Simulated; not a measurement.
# Settings compared: H4Pt

input.yaml:

```yaml
crystal:
  lattice:
    - [0.0, 4.092231, 2.517753]
    - [0.0, -4.092231, 2.517753]
    - [4.22711, 0.0, -2.517753]
  atoms:
    - { symbol: Pt, position: [0.0, 0.0, 0.0] }
    - { symbol: Pt, position: [0.75, 0.25, 0.5] }
    - { symbol: H, position: [0.2787, 0.0055, 0.3182] }
    - { symbol: H, position: [0.6873, 0.9605, 0.6818] }
    - { symbol: H, position: [0.7105, 0.9373, 0.1818] }
    - { symbol: H, position: [0.7555, 0.5287, 0.8182] }
    - { symbol: H, position: [0.7701, 0.4919, 0.326] }
    - { symbol: H, position: [0.1659, 0.4441, 0.674] }
    - { symbol: H, position: [0.1941, 0.4159, 0.174] }
    - { symbol: H, position: [0.2419, 0.0201, 0.826] }
  symmetry: { tolerance: 0.0003 }
kpoints:
  mp_grid: { grid: [5, 5, 5], shift: [0, 0, 0] }
magnetization:
  spin_polarized: false
scf:
  occupations: { method: fermi_dirac }
hamiltonian:
  pseudopotentials: { kind: paw }
  xc: pbe
basis:
  ecutwfc: 420
output:
  forces: true
  stress: true
  eigenvalues: true
```

Launch command:

```bash
dft run input.yaml --threads 1 --pin off --max-ram 2560MiB --backend cpu --events-out ev --progress --plain --runs-dir out
```

Origin of the cell: a known structure type with other elements, at an estimated volume, so it need not be a known compound.

The smearing width isn't typed, so it takes its default of 0.1 eV.

Output of this run (shortened):

```
Pseudopotentials: kind: paw
Pseudopotential: Pt, paw, valence charge 18, recommended cutoff 420 eV (normal), Pt.paw
Pseudopotential: H, paw, valence charge 1, recommended cutoff 420 eV (normal), H.paw
Functional definition: PBE
  exchange = pbe_x(kappa = kappa, mu = beta*pi^2/3)
  correlation = pbe_c(beta = beta)
Crystal: 10 atoms, lattice volume = 87.106 Å³
Basis set: ecut = 420 eV, 1683 PW (Γ), exchange–correlation on 72×72×72 points (8 copies of the dense FFT grid, shifted against one another)
Bands: 32, of which v1, the nominal top of the filled ones, is band 22 counted from 1 (21 counted from 0)
Symmetry: 4 space group operations
Space group: Fdd2 (ITA 43), of the structure as read, at distance tolerance 1.3e-3 Å
k-points: 27 of 125 (time reversal used)
[… 4 lines left out …]
Initial density: superposition of atomic densities (neutral atoms: chi_scale 0, normalization atom), corrected by the library's trained network
Functional: x = pbe(κ = 0.804, μ = 0.219515), c = pbe(β = 0.066725)
SCF iter   1: F=—  HF=-25171.955983 eV  Δρ=9.90e-3  dr2=7.07e-2  defer=14
SCF iter   2: F=—  HF=-25171.949637 eV  Δρ=6.63e-3  dr2=3.55e-2  defer=65
SCF iter   3: F=—  HF=-25171.943356 eV  Δρ=2.78e-3  dr2=4.10e-3  defer=38
SCF iter   4: F=—  HF=-25171.943124 eV  Δρ=8.81e-4  dr2=3.26e-4  defer=38
SCF iter   5: F=—  HF=-25171.943155 eV  Δρ=2.07e-4  dr2=1.16e-5  defer=38
SCF iter   6: F=—  HF=-25171.943174 eV  Δρ=2.97e-5  dr2=3.45e-7  defer=38
SCF iter   7: F=-25171.943175 eV  HF=-25171.943175 eV  Δρ=3.76e-6  dr2=6.79e-9
SCF 1 converged in 7 iterations: F = -25171.943175 eV  dr2 = 6.79e-9
SCF converged after 7 iterations
Free energy (F): -25171.943175 eV
Harris-Foulkes:  -25171.943175 eV  (|F-HF|=8.69e-9)
Internal energy: -25171.943150 eV  (E = F + TS)
E sigma→0 (E₀):  -25171.943162 eV
Entropy (-TS):   -0.000025 eV (-0.002 meV/atom)
Fermi energy:    6.082183 eV
--- Per-component energies (eV) ---
  E_band       = -863.273376
  E_kinetic    = 1373.977041
  E_local      = -5753.712023  (includes V_loc(G=0)·N_el)
  E_nonlocal   = 404.884285
  E_hartree    = 2193.193820
  E_xc         = -592.677126
  E_vxc        = -694.829653  (∫ρ·V_xc dr)
  E_paw        = -18909.976126  (= ΣΔE_a)
  E_vpaw       = -579.972602  (= ΣTr[D̂ρ^β])
  E_aug_tail   = -0.008370  (compensation charges beyond the density's cutoff)
  E_ewald      = -3887.624651
  E_smearing   = -0.000025  (= −TS)
  Σ components = -25171.943175   (vs F -25171.943175, Δ=0.00e0)
--- Forces (eV/Å), atoms counted from 1 ---
  atom   1  Pt    -0.000000     0.000000     1.285577
  atom   2  Pt    -0.000000     0.000000     1.285577
  atom   3  H     -0.423778    -0.371455    -0.255198
[… 2 lines left out …]
  atom   6  H     -0.423778     0.371455    -0.255198
  atom   7  H      0.279117     0.503817    -0.387588
  atom   8  H     -0.279117    -0.503817    -0.387588
  atom   9  H     -0.279117     0.503817    -0.387588
  atom  10  H      0.279117    -0.503817    -0.387588
  max |Σ_I F_I| component: 9.83e-6 eV/Å
--- Stress (GPa, compression-positive) ---
       -9.364477       0.000000       0.000000
        0.000000      -7.756097       0.000000
        0.000000       0.000000       0.589755
  P = ⅓ Tr σ = -5.5103 GPa (-55.103 kbar)
```

The same input was run again with these changes:

1. `scf.occupations.method` fermi_dirac → tetrahedron
2. `kpoints.mp_grid.grid` [5, 5, 5] → [8, 8, 8]; `hamiltonian.dispersion` default → d3bj
3. `total_charge` default → 1; `scf.occupations.method` fermi_dirac → methfessel_paxton; `scf.occupations.width` default → 0.01; `kpoints.mp_grid.shift` [0, 0, 0] → [0.5, 0.5, 0.5]
4. `basis.ecutrho_ratio` default → 0; `scf.max_iter` default → 75

```tsv
run	end	SCF iterations	P (GPa)	max force component (eV/Å)	gap on mesh (eV)	moment (μB)	ΔE(σ→0) (meV/atom)
base	converged	7	-5.51	1.286	1.76	–	0
1	converged	7	-5.51	1.286	1.76	–	0.00
2	converged	7	-8.16	1.278	1.70	–	–
3	converged	11	–	1.334	–	–	–
4	input refused	0	–	–	–	–	–
```

Energies are compared only where functional, datasets, charge and starting cell are the same.

Caveats of the base run: no spin-orbit coupling, though heavy elements are present.

Run 1: forces and stress under tetrahedra may miss the slope of the energy.
Run 3: charged cell with a uniform background, whose pressure depends on convention; no moments, though an odd count or open d shells may carry them; the k mesh is coarse if the cell is a metal.

The base run ran for 7 s on 1 thread of Arm Neoverse V1, on a shared host, peak memory 0.31 GiB, from the program's own first density.
